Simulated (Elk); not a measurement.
An Elk run on DyZr with settings drawn from a wide range, so not all are converged; totals and levels move with the basis, and no second program has checked them. Level of theory: DFT, LDA (Perdew-Zunger), all-electron APW+lo, Dirac cores, scalar-relativistic bands (Elk 11.2.3 with local patches). Elk's input is in atomic units.

Command: `OMP_NUM_THREADS=1 elk` The run took 0.03 s on 1 thread of Arm Neoverse N1, on a shared host, peak memory 0.04 GiB.

```
tasks
  0
  110
  115
  15

xctype
  2

rgkmax
  8

gmaxvr
  12

lmaxapw
  9

lmaxo
  6

lmaxi
  2

nrmtscf
  2.5

nempty
  8

epspot
  1e-07

epsengy
  1e-05

maxscl
  100

swidth
  0.008

stype
  1

lradstp
  4

mixtype
  3

hmaxvr
  4

reducebf
  0.5

spinpol
  .true.

tforce
  .true.

sppath
  './'

avec
  6.42145479625 0.00000000000 0.00000000000
  -3.21072739813 5.56114298280 0.00000000000
  0.00000000000 0.00000000000 10.23983816452

atoms
  2
  'Dy.in'
  1
  0.000000000000 0.000000000000 0.500000000000   0.000 0.000 -0.500
  'Zr.in'
  1
  0.666666666667 0.333333333333 0.000000000000   0.000 0.000 0.000

ngridk
  11 11 6
```

Muffin-tin radii in the species files: Dy 2.52, Zr 2.34 bohr.

Structure from Materials Project entry mp-1184123 (possibly hypothetical), not relaxed further.

**Question.** What does the run give?

**Answer.** It refused before any iteration.
```
Error(init0): requested spin-polarised run with spin-unpolarised
 exchange-correlation functional
```
